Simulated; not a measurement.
Relaxed-ion elastic tensor of NbO$_{2}$ in space group I4_1/a (No. 88; Pearson symbol tI96) in GPa (Voigt order), the unnamed program at the PBEsol level (PAW); density 5.96 g/cm³, 11.60 Å³ per atom.

|  | 1 | 2 | 3 | 4 | 5 | 6 |
|---|---|---|---|---|---|---|
| 1 | 370 | 112 | 181 | 0.0 | 0.0 | -0.5 |
| 2 | 112 | 370 | 181 | 0.0 | 0.0 | 0.5 |
| 3 | 181 | 181 | 395 | 0.0 | 0.0 | 0.0 |
| 4 | 0.0 | 0.0 | 0.0 | 84.8 | 0.0 | 0.0 |
| 5 | 0.0 | 0.0 | 0.0 | 0.0 | 84.8 | 0.0 |
| 6 | -0.5 | 0.5 | 0.0 | 0.0 | 0.0 | 51.4 |

Q: Is the crystal mechanically stable?

A: Yes: the smallest eigenvalue of C is 51.4 GPa.

Q: Work out the Voigt, Reuss and Hill averages.

A: K_V = 232, K_R = 228, K_H = 230; G_V = 88.2, G_R = 80.7, G_H = 84.4 GPa.

Q: Give Young's modulus, Poisson's ratio, Pugh's ratio and the universal anisotropy index.

A: E = 9KG/(3K + G) = 226 GPa; ν = 0.34; K/G = 2.72 (ductile by the Pugh limit of 1.75); A_U = 5G_V/G_R + K_V/K_R − 6 = 0.48.

Q: Estimate the sound speeds and the Debye temperature.

A: v_l = √((K + 4G/3)/ρ) = 7580 m/s, v_t = √(G/ρ) = 3760 m/s, mean 4220 m/s; Θ = (h/k)(3n/4πV)^(1/3) v_m = 556 K.

Q: How much does each axis shrink under pressure?

A: Linear compressibilities β_i = Σ_j S_ij (j = 1 to 3): x 1.7, y 1.7, z 0.96 per TPa.

The first step of the workflow began from a Materials Project structure, measured or hypothetical; the Crystallography Open Database files this formula in space group No. 88, but the cells were not matched. Its standing as an ambient phase is unchecked. The PBEsol relaxation kept the symmetry of its start; whether a distortion lowers the energy is not shown. No spin polarisation was allowed.

Potentials: the earlier of the program's two PAW sets. The files were generated under PBE; for other functionals the program regenerates the frozen cores, and for LDA and PBEsol the local potential too.
